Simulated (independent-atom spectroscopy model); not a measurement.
**X-ray fluorescence of Tb₃Al**

Material: Tb₃Al, density 7.752 g/cm³ (from a DFT-relaxed cell). Calculated with the Sherman equation for a thick sample under monochromatic light: primary fluorescence only, ideal detector. Only a fixed set of main lines is modelled (Kα, Kβ; from Sc Lℓ, Lη, Lα, Lβ1-4,6,15, Lγ1-3; from Gd Mα and Mβ, which are rough), and Siegbahn partners within 80 eV are merged at their weighted mean. Lines under 1 keV or 0.3 % are left out.

Input settings:

```yaml
task: "xrf"
elements: ["Tb", "Al"]
counts: [3, 1]
density: 7.752   # g/cm^3
photon_energy: 17.479   # keV
incidence_angle: 90   # deg
take_off_angle: 30   # deg
```

Conditions: 17.479 keV photons, incidence 90°, take-off 30° from the surface.

```
energy (keV)  assignment  relative intensity  depth (μm)
       1.239    Tb Mα1,2                0.87        0.41
       5.546       Tb Lℓ                 3.2         2.0
       6.269    Tb Lα1,2               100.0         2.7
       6.284       Tb Lη                 1.7         2.7
       6.940      Tb Lβ4                16.6         3.3
       6.977      Tb Lβ1                78.0         3.4
       7.097      Tb Lβ3                24.6         3.5
       7.116      Tb Lβ6                 1.3         3.5
       7.367   Tb Lβ2,15                23.9         3.8
       8.105      Tb Lγ1                 8.1         2.0
       8.413    Tb Lγ2,3                 4.9         1.7
```

The depth is the 1/e sampling depth of each line in this geometry.

No peak is listed for Al: its lines are not excited, lie outside the range or fall under the cut.
